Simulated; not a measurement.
According to the unnamed program at the r²SCAN level (PAW), NiO in the nearly rock salt structure (R-3m) relaxes to a = 2.948 Å, c = 7.190 Å. Ni has 6 nearest neighbours from 2.08 Å (octahedral); O has 6 nearest neighbours from 2.08 Å (octahedral). Against the elements it lies at -1.15 eV/atom, with no fitted shifts.

The Kohn–Sham gap is 2.37 eV (indirect). Electrons at the band edge weigh 0.97, 1.1, 1.2 mₑ (principal values). The hole mass is 0.77, 0.92, 7.0 mₑ (principal values). The magnetic state found is antiferromagnetic.

An equation-of-state fit gives a bulk modulus of 217 GPa. The elastic constants imply a Debye temperature near 612 K. Bader charges are Ni +1.25, O -1.25 e.

The cell lies within 0.08 Å of space group Fm-3m (rock salt), so the lower symmetry may be a remainder of the relaxation or due to the spin order. Symmetry was held in the r²SCAN relaxation, as lowered by the spin order. The final state is antiferromagnetic, chosen from 3 collinear starts compared on coarse meshes (ties went to the first, and starts can fall back to one state), not a proven ground state. Textbook magnetic order: antiferromagnetic. Other orbital occupations within this spin state were not tried. No Hubbard U is applied. The references are the lowest solids computed at this level, not always the standard phases (solids in place of the gases).

Potentials: the later of the program's two PAW sets.
